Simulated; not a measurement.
Input:

Input:
```yaml
crystal:
  lattice:
    - [3.12, -2.24, 0.0]
    - [3.12, 2.24, 0.0]
    - [0.0, 0.0, 8.26]
  atoms:
    - { symbol: Cl, position: [0.63, 0.37, 0.4] }
    - { symbol: Cl, position: [0.87, 0.13, 0.9] }
    - { symbol: Cl, position: [0.13, 0.87, 0.1] }
    - { symbol: Cl, position: [0.37, 0.63, 0.6] }
kpoints:
  mp_grid: { grid: [7, 7, 3] }
basis: { xc_grid: 2 }
hamiltonian:
  xc: pbe
  pseudopotentials: { kind: paw }
scf:
  occupations: { method: gaussian, width: 0.05 }
relax:
  f_tol: 0.02
  max_steps: 150
  cell: {}
output: { eigenvalues: true }
```

Output (shortened):

```
Pseudopotential: Cl, paw, valence charge 7
Functional definition: PBE
Crystal: 4 atoms, lattice volume = 115.455 Å³
Basis set: ecut = 420 eV, 2287 PW (Γ), exchange–correlation on 54×54×120 points (8 copies of the dense FFT grid, shifted against one another)
Bands: 18, of which v1, the nominal top of the filled ones, is band 14 counted from 1 (13 counted from 0)
Symmetry: 8 space group operations
Space group: Cmce (ITA 64), of the structure as read, at distance tolerance 4.9e-5 Å
k-points: 32 of 147
SCF 1 converged in 6 iterations: F = -4317.895307 eV  dr2 = 2.61e-8
relax step   1: F+E_penalty+E_count = -4317.89530684 eV  Δ(F+E_penalty+E_count) = +0.000e0 eV  max|allowed force component| = 1.123e-1 eV/Å  Δτ_max = 0.0000 Å  P = +0.527 GPa  Ω = 115.455 Å³  (6 SCF iters, dr2 threshold 1.00e-7 eV, accepted)
Crystal: 4 atoms, lattice volume = 122.202 Å³
Basis set: ecut = 420 eV, 2403 PW (Γ), exchange–correlation on 54×54×120 points (8 copies of the dense FFT grid, shifted against one another)
SCF 2 converged in 5 iterations: F = -4317.943758 eV  dr2 = 3.92e-7
relax step   2: F+E_penalty+E_count = -4317.94375796 eV  Δ(F+E_penalty+E_count) = -4.845e-2 eV  max|allowed force component| = 2.262e-2 eV/Å  Δτ_max = 0.0549 Å  P = +0.321 GPa  Ω = 122.202 Å³  energy of the carried Pulay correction = -7.940e-5 eV  (5 SCF …
Crystal: 4 atoms, lattice volume = 129.395 Å³
Basis set: ecut = 420 eV, 2531 PW (Γ), exchange–correlation on 54×54×120 points (8 copies of the dense FFT grid, shifted against one another)
SCF 3 converged in 5 iterations: F = -4317.965163 eV  dr2 = 1.79e-7
relax step   3: F+E_penalty+E_count = -4317.96516303 eV  Δ(F+E_penalty+E_count) = -2.141e-2 eV  max|allowed force component| = 6.222e-3 eV/Å  Δτ_max = 0.0290 Å  P = +0.097 GPa  Ω = 129.395 Å³  energy of the carried Pulay correction = -1.592e-4 eV  (5 SCF …
Crystal: 4 atoms, lattice volume = 131.700 Å³
Basis set: ecut = 420 eV, 2567 PW (Γ), exchange–correlation on 54×54×120 points (8 copies of the dense FFT grid, shifted against one another)
SCF 4 converged in 5 iterations: F = -4317.976202 eV  dr2 = 1.25e-7
relax step   4: F+E_penalty+E_count = -4317.97620218 eV  Δ(F+E_penalty+E_count) = -1.104e-2 eV  max|allowed force component| = 3.046e-2 eV/Å  Δτ_max = 0.0134 Å  P = +0.141 GPa  Ω = 131.700 Å³  energy of the carried Pulay correction = -1.839e-4 eV  (5 SCF …
Crystal: 4 atoms, lattice volume = 134.914 Å³
Basis set: ecut = 420 eV, 2611 PW (Γ), exchange–correlation on 54×54×120 points (8 copies of the dense FFT grid, shifted against one another)
SCF 5 converged in 6 iterations: F = -4317.978706 eV  dr2 = 1.07e-8
relax step   5: F+E_penalty+E_count = -4317.97870591 eV  Δ(F+E_penalty+E_count) = -2.504e-3 eV  max|allowed force component| = 1.354e-2 eV/Å  Δτ_max = 0.0200 Å  P = -0.026 GPa  Ω = 134.914 Å³  energy of the carried Pulay correction = -2.174e-4 eV  (6 SCF …
Crystal: 4 atoms, lattice volume = 134.230 Å³
Basis set: ecut = 420 eV, 2625 PW (Γ), exchange–correlation on 54×54×120 points (8 copies of the dense FFT grid, shifted against one another)
SCF 6 converged in 6 iterations: F = -4317.980675 eV  dr2 = 8.96e-10
relax step   6: F+E_penalty+E_count = -4317.98067462 eV  Δ(F+E_penalty+E_count) = -1.969e-3 eV  max|allowed force component| = 4.243e-2 eV/Å  Δτ_max = 0.0188 Å  P = -0.093 GPa  Ω = 134.230 Å³  energy of the carried Pulay correction = -2.104e-4 eV  (6 SCF …
Crystal: 4 atoms, lattice volume = 133.478 Å³
Basis set: ecut = 420 eV, 2617 PW (Γ), exchange–correlation on 54×54×120 points (8 copies of the dense FFT grid, shifted against one another)
SCF 7 converged in 5 iterations: F = -4317.980591 eV  dr2 = 1.62e-8
relax step   7: F+E_penalty+E_count = -4317.98059100 eV  Δ(F+E_penalty+E_count) = +8.362e-5 eV  max|allowed force component| = 6.086e-2 eV/Å  Δτ_max = 0.0074 Å  P = +0.126 GPa  Ω = 133.478 Å³  energy of the carried Pulay correction = -2.025e-4 eV  (5 SCF …
Crystal: 4 atoms, lattice volume = 133.935 Å³
SCF 8 converged in 6 iterations: F = -4317.980939 eV  dr2 = 3.88e-11
relax step   8: F+E_penalty+E_count = -4317.98093851 eV  Δ(F+E_penalty+E_count) = -2.639e-4 eV  max|allowed force component| = 8.443e-4 eV/Å  Δτ_max = 0.0066 Å  P = -0.017 GPa  Ω = 133.935 Å³  energy of the carried Pulay correction = -2.073e-4 eV  (6 SCF iters, accepted)
Crystal: 4 atoms, lattice volume = 133.935 Å³
Basis set: ecut = 420 eV, 2625 PW (Γ), exchange–correlation on 60×60×120 points (8 copies of the dense FFT grid, shifted against one another)
SCF 9 converged in 5 iterations: F = -4317.987514 eV  dr2 = 2.77e-11
relax step   9: F+E_penalty+E_count = -4317.98751427 eV  Δ(F+E_penalty+E_count) = -6.576e-3 eV  max|allowed force component| = 1.664e-3 eV/Å  Δτ_max = 0.0000 Å  P = +0.051 GPa  Ω = 133.935 Å³  stress off target by 1.60e-1 GPa  SCF on the basis re-selected at …
Crystal: 4 atoms, lattice volume = 135.331 Å³
Basis set: ecut = 420 eV, 2665 PW (Γ), exchange–correlation on 60×60×120 points (8 copies of the dense FFT grid, shifted against one another)
SCF 10 converged in 5 iterations: F = -4317.989232 eV  dr2 = 1.40e-8
relax step  10: F+E_penalty+E_count = -4317.98923184 eV  Δ(F+E_penalty+E_count) = -1.718e-3 eV  max|allowed force component| = 1.948e-3 eV/Å  Δτ_max = 0.0013 Å  P = +0.038 GPa  Ω = 135.331 Å³  energy of the carried Pulay correction = -1.265e-5 eV  (5 SCF …
Crystal: 4 atoms, lattice volume = 138.386 Å³
Basis set: ecut = 420 eV, 2717 PW (Γ), exchange–correlation on 60×60×120 points (8 copies of the dense FFT grid, shifted against one another)
SCF 11 converged in 6 iterations: F = -4317.991307 eV  dr2 = 3.35e-9
relax step  11: F+E_penalty+E_count = -4317.99130725 eV  Δ(F+E_penalty+E_count) = -2.075e-3 eV  max|allowed force component| = 1.693e-3 eV/Å  Δτ_max = 0.0020 Å  P = +0.021 GPa  Ω = 138.386 Å³  energy of the carried Pulay correction = -4.866e-5 eV  (6 SCF …
Crystal: 4 atoms, lattice volume = 140.643 Å³
Basis set: ecut = 420 eV, 2745 PW (Γ), exchange–correlation on 60×60×120 points (8 copies of the dense FFT grid, shifted against one another)
SCF 12 converged in 6 iterations: F = -4317.991741 eV  dr2 = 1.88e-9
relax step  12: F+E_penalty+E_count = -4317.99174117 eV  Δ(F+E_penalty+E_count) = -4.339e-4 eV  max|allowed force component| = 3.083e-3 eV/Å  Δτ_max = 0.0011 Å  P = +0.003 GPa  Ω = 140.643 Å³  energy of the carried Pulay correction = -8.441e-5 eV  (6 SCF …
Crystal: 4 atoms, lattice volume = 141.181 Å³
Basis set: ecut = 420 eV, 2777 PW (Γ), exchange–correlation on 60×60×120 points (8 copies of the dense FFT grid, shifted against one another)
SCF 13 converged in 6 iterations: F = -4317.991756 eV  dr2 = 2.76e-11
relax step  13: F+E_penalty+E_count = -4317.99175556 eV  Δ(F+E_penalty+E_count) = -1.438e-5 eV  max|allowed force component| = 8.075e-4 eV/Å  Δτ_max = 0.0006 Å  P = +0.004 GPa  Ω = 141.181 Å³  energy of the carried Pulay correction = -9.433e-5 eV  (6 SCF iters, accepted)
Crystal: 4 atoms, lattice volume = 141.181 Å³
Basis set: ecut = 420 eV, 2777 PW (Γ), exchange–correlation on 64×64×120 points (8 copies of the dense FFT grid, shifted against one another)
SCF 14 converged in 5 iterations: F = -4317.992119 eV  dr2 = 1.65e-11
relax step  14: F+E_penalty+E_count = -4317.99211872 eV  Δ(F+E_penalty+E_count) = -3.632e-4 eV  max|allowed force component| = 8.612e-4 eV/Å  Δτ_max = 0.0000 Å  P = +0.009 GPa  Ω = 141.181 Å³  stress off target by 1.79e-2 GPa  SCF on the basis re-selected at …
SCF converged after 5 iterations
Stability not checked: this state was not tested for a lower state beside it, because too few of the mixer's solves of this state at the end of the SCF gave a …
Free energy (F): -4317.992119 eV
Harris-Foulkes:  -4317.992119 eV  (|F-HF|=1.91e-11)
Internal energy: -4317.992119 eV  (E = F + TS)
E sigma→0 (E₀):  -4317.992119 eV
Fermi energy:    0.206338 eV
--- Per-component energies (eV) ---
  E_band       = -186.867551
  E_kinetic    = 637.745201
  E_local      = -1326.782505  (includes V_loc(G=0)·N_el)
  E_nonlocal   = 114.611508
  E_hartree    = 427.899908
  E_xc         = -424.165581
  E_vxc        = -482.125017  (∫ρ·V_xc dr)
  E_paw        = -2635.790045  (= ΣΔE_a)
  E_vpaw       = 13.883182  (= ΣTr[D̂ρ^β])
  E_aug_tail   = 0.000369  (compensation charges beyond the density's cutoff)
  E_ewald      = -1111.510973
  E_smearing   =  0.000000  (= −TS)
  E_closure    = 0.000000  (closes the sum)
  Σ components = -4317.992119   (vs F -4317.992119, Δ=0.00e0)
--- Forces (eV/Å), atoms counted from 1 ---
  atom   1  Cl     0.00000000     0.00006648     0.00086123
  atom   2  Cl     0.00000000    -0.00006648     0.00086123
  atom   3  Cl     0.00000000     0.00006648    -0.00086123
  atom   4  Cl     0.00000000    -0.00006648    -0.00086123
  max |Σ_I F_I| component: 1.30e-18 eV/Å
--- Stress (GPa, compression-positive) ---
        0.017881       0.000000       0.000000
        0.000000       0.013088       0.000000
        0.000000       0.000000      -0.003995
  P = ⅓ Tr σ = 0.0090 GPa (0.090 kbar)
--- Band table (eV; the first three rows and the last of 32) ---
  k-point 0: bands = ["-17.4264", "-17.1994", "-13.6293", "-12.9965", "-6.3202", "-5.3132", "-3.6633", "-3.6360", "-3.4616", "-3.4305", "-1.7402", "-1.2949", "-1.1460", "-0.9367", "1.3494", "2.1111", "5.2425", "6.0513"]
  k-point 1: bands = ["-17.3741", "-17.2610", "-13.4736", "-13.1583", "-6.0940", "-5.6034", "-3.6107", "-3.5286", "-3.4950", "-3.4092", "-1.6736", "-1.3555", "-1.1994", "-1.0210", "1.5038", "1.8763", "5.5278", "5.9675"]
  k-point 2: bands = ["-17.4024", "-17.1969", "-13.6017", "-13.0339", "-6.3048", "-5.3907", "-3.7549", "-3.6906", "-3.5612", "-3.4719", "-1.6526", "-1.3116", "-1.1377", "-0.9887", "1.4005", "2.0830", "5.5615", "6.3666"]
  k-point 31: bands = ["-17.3208", "-17.2244", "-13.4309", "-13.1669", "-6.0542", "-5.6478", "-4.1624", "-3.9513", "-3.7556", "-3.5803", "-1.6175", "-1.5470", "-1.2956", "-1.1765", "1.5955", "1.8892", "7.7733", "7.9219"]
--- Relaxed structure (12 steps of the walk, 11 accepted, 2 SCFs on fresh bases) ---
  F+E_penalty+E_count = -4317.99211872 eV   max|allowed force component| = 8.612e-4 eV/Å   (the final SCF, on the basis selected at the relaxed cell)
  cell:  # Å, volume = 141.1806 Å³
    - [3.949643453539757, -2.140913483493168, 0.0]
    - [3.949643453539757, 2.140913483493168, 0.0]
    - [0.0, 0.0, 8.348108563885381]
  atoms:
    - { symbol: Cl, position: [0.613207308310288, 0.386792691689712, 0.39344781569626214] }
    - { symbol: Cl, position: [0.886792691689712, 0.11320730831028797, 0.8934478156962621] }
    - { symbol: Cl, position: [0.11320730831028797, 0.886792691689712, 0.10655218430373793] }
    - { symbol: Cl, position: [0.386792691689712, 0.613207308310288, 0.606552184303738] }
```

Cost: around 80 core-seconds (rough) on shared cores.

The PBE relaxation kept the symmetry of its start. The substance is a gas or liquid at ambient conditions; this is its low-temperature solid. A crystal of weakly bound units computed without a dispersion correction: the cell and the soft elastic constants depend strongly on that.

Potentials: the later of the program's two PAW sets.

The program is a plane-wave DFT code.
